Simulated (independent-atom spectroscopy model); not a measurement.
Simulated: specular X-ray reflectivity by Parratt recursion with Névot-Croce roughness and Henke factors; no beam divergence or background; θ is the grazing angle of incidence, not 2θ. Photon energy 8047.8 eV (λ = 1.5406 Å).

Problem. A film of GaP lies on GaAs (density 5.32 g/cm³, roughness 0.86 nm). What thickness, density and surface roughness give this curve?

(θ (°), log₁₀ R): (0.100, -0.01), (0.150, -0.02), (0.200, -0.03), (0.250, -0.06), (0.300, -0.79), (0.350, -0.93), (0.400, -1.77), (0.450, -2.32), (0.500, -1.97), (0.550, -2.15), (0.600, -2.72), (0.650, -2.95), (0.700, -2.70), (0.750, -2.78), (0.800, -3.15), (0.850, -3.46), (0.900, -3.29), (0.950, -3.25), (1.000, -3.47), (1.050, -3.78), (1.100, -3.76), (1.150, -3.67), (1.200, -3.76), (1.250, -3.99), (1.300, -4.11), (1.350, -4.05), (1.400, -4.06), (1.450, -4.20), (1.500, -4.34), (1.550, -4.36), (1.600, -4.35), (1.650, -4.42), (1.700, -4.53), (1.750, -4.60), (1.800, -4.61), (1.850, -4.64), (1.900, -4.72), (1.950, -4.80), (2.000, -4.83), (2.050, -4.86), (2.100, -4.91), (2.150, -4.97), (2.200, -5.02), (2.250, -5.05), (2.300, -5.09), (2.350, -5.14), (2.400, -5.19), (2.450, -5.23), (2.500, -5.27), (2.550, -5.31)

Solution. The curve was made with thickness 19.3 nm, density 3.67 g/cm³ and roughness 0.17 nm. In a fit the fringe spacing fixes the thickness, the fringe contrast the density (the film is lighter than the substrate, whose critical angle can dominate), and the decay at high angle the roughness. Three successive clear minima on this grid, from 0.85° to 1.3°, give λ/(2Δsin θ) ≈ 20 nm without a refraction correction.
